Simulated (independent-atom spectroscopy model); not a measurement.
## Core-loss edges of InAgP₂S₆

Material: InAgP₂S₆, density 3.507 g/cm³ (from a DFT-relaxed cell). Simulated for a thin specimen: atoms × partial cross section (first Born approximation, Dirac-Hartree-Slater continuum), single scattering, no white lines or giant resonances. The tabulated P 2p energy lies about 5 eV above that of elemental phosphorus, near the values of phosphates. Listed are K, p, d and f edges from 35 to 3200 eV; where a pair is split by more than 0.35 of the window only the lower edge is given, and overlap of windows is ignored.

Input settings:

```yaml
task: "eels"
elements: ["In", "Ag", "P", "S"]
counts: [1, 1, 2, 6]
density: 3.507   # g/cm^3
beam_energy: 300   # keV
collection_angle: 10   # mrad
window: 100   # eV
```

Conditions: 300 keV beam, collection semi-angle 10 mrad, window 100 eV.

| edge (eV) | assignment | relative intensity | cross section (b) |
| --- | --- | --- | --- |
| 58 | Ag N2,3 | 18.3 | 43200 |
| 74 | In N2,3 | 10.2 | 24200 |
| 135 | P L2,3 | 44.7 | 52800 |
| 162 | S L2,3 | 100.0 | 39400 |
| 368 | Ag M4,5 | 4.7 | 11000 |
| 444 | In M4,5 | 4.2 | 9850 |
| 573 | Ag M2,3 | 0.58 | 1360 |
| 665 | In M3 | 0.31 | 740 |
| 2146 | P K | 0.035 | 40.9 |
| 2472 | S K | 0.068 | 27.0 |

Question: How do the shares of the listed intensity compare with the atomic fractions?

Answer: S: 54.7 % of the intensity, 60.0 % of the atoms; P: 24.4 % of the intensity, 20.0 % of the atoms; Ag: 12.9 % of the intensity, 10.0 % of the atoms; In: 8.0 % of the intensity, 10.0 % of the atoms. Partial cross sections fall steeply with edge energy.
